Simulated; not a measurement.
## Settings compared: KMgBr$_{3}$

Input:

```yaml
crystal:
  lattice:
    - [4.80798109, 0.02258846, -0.00166309]
    - [0.02258846, 4.74379461, 0.0180561]
    - [-0.00166309, 0.0180561, 4.74453001]
  atoms:
    - { symbol: K, position: [0.508485, 0.523451, 0.494242] }
    - { symbol: Mg, position: [0.008572, 0.004609, 0.981059] }
    - { symbol: Br, position: [0.492865, 0.988093, 0.99269] }
    - { symbol: Br, position: [0.981993, 0.503602, 0.993021] }
    - { symbol: Br, position: [0.995775, 0.99699, 0.483404] }
kpoints:
  mp_grid: { grid: [4, 4, 4], shift: [0.0, 0.5, 0.5] }
magnetization:
  spin_polarized: false
scf:
  occupations: { method: fermi_dirac }
hamiltonian:
  pseudopotentials: { kind: paw }
  xc: lda
basis:
  ecutwfc: 420
output:
  forces: true
  stress: true
  eigenvalues: true
  write_density: true
  write_potential: true
  elf: true
  volumetric_format: npy
```

Run with:

```bash
dft run input.yaml --threads 1 --pin off --max-ram 2560MiB --backend cpu --events-out ev --progress --plain --runs-dir out
```

Origin of the cell: a known structure type with other elements, at an estimated volume, so it need not be a known compound.

The smearing width isn't typed, so it takes its default of 0.1 eV.

Output of this run (shortened):

```
Pseudopotentials: kind: paw
Pseudopotential: K, paw, valence charge 9, recommended cutoff 420 eV (normal), K.paw
Pseudopotential: Mg, paw, valence charge 10, recommended cutoff 420 eV (normal), Mg.paw
Pseudopotential: Br, paw, valence charge 7, recommended cutoff 420 eV (normal), Br.paw
Functional definition: SPW92
  exchange = slater_x
  correlation = pw_c
Crystal: 5 atoms, lattice volume = 108.210 Å³
Basis set: ecut = 420 eV, 2105 PW (Γ)
Bands: 25, of which v1, the nominal top of the filled ones, is band 20 counted from 1 (19 counted from 0)
Symmetry: 1 space group operations
Space group: P1 (ITA 1), of the structure as read, at distance tolerance 4.8e-5 Å
k-points: 32 of 64 (time reversal used)
[… 8 lines left out …]
Initial density: superposition of atomic densities (neutral atoms: chi_scale 0, normalization atom), corrected by the library's trained network
Functional: x = slater, c = lda
SCF iter   1: F=—  HF=-11486.125716 eV  Δρ=5.88e-3  dr2=1.64e-2
SCF iter   2: F=—  HF=-11486.118403 eV  Δρ=2.98e-3  dr2=4.86e-3
SCF iter   3: F=—  HF=-11486.117081 eV  Δρ=5.01e-4  dr2=2.07e-4
SCF iter   4: F=—  HF=-11486.117075 eV  Δρ=7.22e-5  dr2=4.56e-6
SCF iter   5: F=—  HF=-11486.117077 eV  Δρ=1.96e-5  dr2=4.52e-7
SCF iter   6: F=-11486.117077 eV  HF=-11486.117077 eV  Δρ=4.18e-6  dr2=2.10e-8
SCF 1 converged in 6 iterations: F = -11486.117077 eV  dr2 = 2.10e-8
SCF converged after 6 iterations
Free energy (F): -11486.117077 eV
Harris-Foulkes:  -11486.117077 eV  (|F-HF|=6.49e-9)
Internal energy: -11486.117077 eV  (E = F + TS)
E sigma→0 (E₀):  -11486.117077 eV
Fermi energy:    7.795010 eV
--- Per-component energies (eV) ---
  E_band       = -419.834765
  E_kinetic    = 750.407134
  E_local      = -2805.738162  (includes V_loc(G=0)·N_el)
  E_nonlocal   = 329.959088
  E_hartree    = 963.670380
  E_xc         = -955.693221
  E_vxc        = -528.331362  (∫ρ·V_xc dr)
  E_paw        = -7495.081071  (= ΣΔE_a)
  E_vpaw       = -93.474258  (= ΣTr[D̂ρ^β])
  E_aug_tail   = -0.000004  (compensation charges beyond the density's cutoff)
  E_ewald      = -2274.668734
  E_core_change = 1.027513  (= ΣΔE_core)
  E_smearing   = -0.000000  (= −TS)
  Σ components = -11486.117077   (vs F -11486.117077, Δ=0.00e0)
--- Forces (eV/Å), atoms counted from 1 ---
  atom   1  K     -0.099077    -0.192377    -0.010675
  atom   2  Mg    -0.636890     0.082839     0.016381
  atom   3  Br     0.776562     0.186288    -0.041591
  atom   4  Br     0.016617    -0.184992    -0.033441
  atom   5  Br    -0.057225     0.108210     0.069268
  max |Σ_I F_I| component: 5.77e-5 eV/Å
--- Stress (GPa, compression-positive) ---
       13.592592      -0.359149       0.070516
       -0.359149      14.526811      -0.180265
        0.070516      -0.180265      14.694387
  P = ⅓ Tr σ = 14.2713 GPa (142.713 kbar)
```

The same input was run again with these changes:

1. `magnetization` { spin_polarized: false } → { spin_polarized: true } (starts: random); `scf.mixing.preconditioner` default → local_kerker; typed moments: K1 2, Mg2 -0.5, Br3 2, Br4 1, Br5 4
2. `crystal.symmetry` default → { detect: false }
3. `scf.occupations.method` fermi_dirac → tetrahedron; `scf.algorithm` default → direct_min
4. `accuracy` default → low

```csv
run,end,SCF iterations,P (GPa),max force component (eV/Å),moment (μB),ΔE(σ→0) (meV/atom)
base,converged,6,14.27,0.777,–,0
1,converged,13,14.27,0.777,0.00,0.00
2,converged,6,14.27,0.777,–,0.00
3,input refused,0,–,–,–,–
4,converged,6,14.27,0.777,–,0.00
```

Energies are compared only where functional, datasets, charge and starting cell are the same.

Run 1: a starting moment was lost.

The base run took 11 s on 1 thread of Intel(R) Xeon(R) Platinum 8488C (Sapphire Rapids) (shared host), peak memory 0.4 GiB, from the program's own first density.
